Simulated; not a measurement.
K3AuO (anti-perovskite)

```
K3AuO
1.0
    5.22439     0.00000     0.00000
    0.00000     5.22439     0.00000
    0.00000     0.00000     5.22439
K Au O
3 1 1
Cartesian
  0.00000   2.61219   2.61219
  2.61219   0.00000   2.61219
  2.61219   2.61219   0.00000
  0.00000   0.00000   0.00000
  2.61219   2.61219   2.61219
```

The slice is a {100} plane (indices of the conventional cell) through the point (0.000, 0.500, 0.500) (fractional), spanned by u = [100] and v = [010] in vectors of this cell: u (5.22 Å) and v (5.22 Å, at 90° to u). It covers one period; positions are fractions (u, v).

Method: r2SCAN (plane waves to 500 eV, PAW, scalar-relativistic). k mesh 7×7×7. These are valence fields of a PAW run, semicore shells included where kept as valence: close to a nucleus they are smooth pseudo fields. K3AuO is run without spin polarisation and with no Hubbard U. K3AuO was relaxed with its symmetry unable to fall. Spin-orbit coupling is left out, though Au is heavy.

Three fields on this plane, each scaled to ten steps between its own extremes (0 low, 9 high; the total valence density on a logarithmic scale, the potential cut 8 eV below its top; x marks points blanked near nuclei; v = 0 in the bottom row):

Map A
```
|xxxxxx878xxxxxxxxxxx878xxxxx|
|xxxxx97779xxxxxxxxx97779xxxx|
|xxxxx87678xxxxxxxxx87678xxxx|
|xxxx9755678xxxxxxx8765579xxx|
|xx98754456789xxx98765445789x|
|8876543345677888776543345678|
|5554322334567777765433223455|
|3322112234577888775432211223|
|1111011245789xxx987542110111|
|01000013579xxxxxxx9753100001|
|0000012468xxxxxxxxx864210000|
|0000012579xxxxxxxxx975210000|
|000011358xxxxxxxxxxx85311000|
|000001358xxxxxxxxxxx85310000|
|000011358xxxxxxxxxxx85311000|
|0000012579xxxxxxxxx975210000|
|0000012468xxxxxxxxx864210000|
|01000013579xxxxxxx9753100001|
|1111011245789xxx987542110111|
|3322112234577888775432211223|
|5554322334567777765433223455|
|8876543345677888776543345678|
|xx98754456789xxx98765445789x|
|xxxx9755678xxxxxxx8765579xxx|
|xxxxx87678xxxxxxxxx87678xxxx|
|xxxxx97779xxxxxxxxx97779xxxx|
|xxxxxx878xxxxxxxxxxx878xxxxx|
|xxxxxx878xxxxxxxxxxx878xxxxx|
```

Map B
```
|xxxxxx203xxxxxxxxxxx302xxxxx|
|xxxxx71028xxxxxxxxx82017xxxx|
|xxxxx50027xxxxxxxxx72005xxxx|
|xxxx8300268xxxxxxx8620038xxx|
|xx98410024678xxx87642001489x|
|8764100012222333222210001467|
|3321000000000000000000000123|
|0000000000001222100000000000|
|0000000001357xxx753100000000|
|00000000148xxxxxxx8410000000|
|0000000148xxxxxxxxx841000000|
|0000000269xxxxxxxxx962000000|
|000000037xxxxxxxxxxx73000000|
|000000038xxxxxxxxxxx83000000|
|000000037xxxxxxxxxxx73000000|
|0000000269xxxxxxxxx962000000|
|0000000148xxxxxxxxx841000000|
|00000000148xxxxxxx8410000000|
|0000000001357xxx753100000000|
|0000000000001222100000000000|
|3321000000000000000000000123|
|8764100012222333222210001467|
|xx98410024678xxx87642001489x|
|xxxx8300268xxxxxxx8620038xxx|
|xxxxx50027xxxxxxxxx72005xxxx|
|xxxxx71028xxxxxxxxx82017xxxx|
|xxxxxx203xxxxxxxxxxx302xxxxx|
|xxxxxx203xxxxxxxxxxx302xxxxx|
```

Map C
```
|xxxxxx268xxxxxxxxxxx862xxxxx|
|xxxxx03689xxxxxxxxx98630xxxx|
|xxxxx04689xxxxxxxxx98640xxxx|
|xxxx0246899xxxxxxx9986420xxx|
|xx00135689999xxx99998653100x|
|0001345678888888888876543100|
|2223455666666666666666554322|
|3444455555443222344555554444|
|4455555543200xxx002345555554|
|55555544310xxxxxxx0134455555|
|5555554310xxxxxxxxx013455555|
|6665554200xxxxxxxxx002455566|
|666554420xxxxxxxxxxx02445566|
|666554320xxxxxxxxxxx02345566|
|666554420xxxxxxxxxxx02445566|
|6665554200xxxxxxxxx002455566|
|5555554310xxxxxxxxx013455555|
|55555544310xxxxxxx0134455555|
|4455555543200xxx002345555554|
|3444455555443222344555554444|
|2223455666666666666666554322|
|0001345678888888888876543100|
|xx00135689999xxx99998653100x|
|xxxx0246899xxxxxxx9986420xxx|
|xxxxx04689xxxxxxxxx98640xxxx|
|xxxxx03689xxxxxxxxx98630xxxx|
|xxxxxx268xxxxxxxxxxx862xxxxx|
|xxxxxx268xxxxxxxxxxx862xxxxx|
```

Task: Assign the maps to these fields: electron localisation function (ELF); valence electron density; electrostatic potential energy of an electron, from the cell's mean.

Result: A is the valence electron density; B is the electron localisation function (ELF); C is the electrostatic potential energy of an electron, from the cell's mean.
